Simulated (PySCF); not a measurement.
**What different calculations give for C4H2F2O2 (SMILES O=C1COC(F)=C1F)**

**Molecular properties.** Dipole moment: 3.28 D (HF/def2-TZVP, PySCF) [1]. Dipole moment: 2.94 D (PBE/def2-TZVP, PySCF) [1]. Highest occupied level: -10.41 eV (HF/def2-TZVP, PySCF) [1]. Highest occupied level: -6.14 eV (PBE/def2-TZVP, PySCF) [1]. Mean static polarisability: 48.2 bohr³ (HF/def2-TZVP, PySCF) [1]. Mean static polarisability: 53.5 bohr³ (PBE/def2-TZVP, PySCF) [1]. Orbital gap: 12.78 eV (HF/def2-TZVP, PySCF) [1]. Orbital gap: 3.73 eV (PBE/def2-TZVP, PySCF) [1].

[1] gas phase, geometry B3LYP-D3(BJ)/def2-SVP.

Levels differ between rows, so values are not all on one footing.
